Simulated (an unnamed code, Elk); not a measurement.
## TiRe (Pm-3m): two all-electron programs compared

```xyz
2
Lattice="3.1180 0.0000 0.0000 0.0000 3.1180 0.0000 0.0000 0.0000 3.1180" Properties=species:S:1:pos:R:3 pbc="T T T"
Ti    1.5590    1.5590    1.5590
Re    0.0000    0.0000    0.0000
```

Cell and positions are as listed in the database, not relaxed. Both programs use PBEsol, scalar-relativistic bands, a 10×10×10 mesh for the density and a 16×16×16 mesh for the levels. Elk 11.2.3 with local patches: APW+lo, RKmax 7.5, extra and conduction local orbitals on the fine mesh. The unnamed code: LAPW with a basis error target of 1 meV/atom.

Q: How do the interband spectra along x compare, as means of ε₂ over windows of 3 eV (independent particles; Gaussian lines of σ = 0.15 eV in the unnamed code, Lorentzian lines of half width 0.19 eV in Elk)?

A: 

```json
{"window (eV)": "3 to 6", "Elk": "17.84", "unnamed code": "19.13", "unnamed code/Elk": "1.07"}
{"window (eV)": "6 to 9", "Elk": "4.26", "unnamed code": "4.05", "unnamed code/Elk": "0.95"}
{"window (eV)": "9 to 12", "Elk": "2.12", "unnamed code": "2.02", "unnamed code/Elk": "0.95"}
{"window (eV)": "12 to 15", "Elk": "1.87", "unnamed code": "1.81", "unnamed code/Elk": "0.97"}
{"window (eV)": "15 to 18", "Elk": "2.37", "unnamed code": "2.47", "unnamed code/Elk": "1.04"}
```

Lorentzian tails move some weight between windows, most of all next to a gap or a strong peak.

Q: And the Drude plasma energy along x?

A: Elk's sum at the mesh points (smearing 0.19 eV) gives 7.70 eV, the unnamed code's at the mesh points (smearing 0.027 eV) 8.87 eV, and a sum over the unnamed code's slopes with each state quadratic over its cell 7.91 eV. Sums at mesh points hang on mesh and smearing, so their spread is mostly sampling and not basis.

Keep in mind: no spin-orbit coupling on heavy atoms; these sums move with the mesh, by several per cent and more for small sheets.

Wall-clock times with 2 atoms in the input: PBEsol band structure in the unnamed code, 82 s, on one thread of Intel Xeon Platinum 8488C (Sapphire Rapids). The times give a sense of scale. The hosts were shared, and the unnamed code was a development build.
